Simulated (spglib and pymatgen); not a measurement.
This cell was written in a non-standard basis with a shifted origin.

```
La3In
1.0
   -7.36923     1.60604     4.57264
    2.92566    -0.13627    -6.57910
   -1.95259    -6.89374    -0.72551
In La
2 6
Cartesian
 -3.50436  -0.42873  -1.15344
 -5.94348  -3.80746   1.77336
 -4.96719  -0.36059   2.13611
 -2.01560  -6.36798  -2.33912
 -4.48065  -3.87560  -1.51619
  0.42353  -2.98925  -5.26591
 -1.03930  -2.92111  -1.97636
 -0.55277  -6.43612  -5.62867
```

Q: Determine the space group and list the independent atoms.

A: Cubic, point group m-3m, Pearson symbol cP4, Cu3Au type structure; the primitive cell holds 4 atoms. Sites, in one of the equivalent choices of origin:

Space group Pm-3m (No. 221); a = b = c = 5.092 Å, α = β = γ = 90.00°

| atom | site | symmetry | x | y | z |
|---|---|---|---|---|---|
| La | 3c | 4/mm.m | 0.0000 | 0.5000 | 0.5000 |
| In | 1a | m-3m | 0.0000 | 0.0000 | 0.0000 |

Structure: Materials Project mp-20909, relaxed with DFT. Worked out with spglib and pymatgen to 0.01 Å.
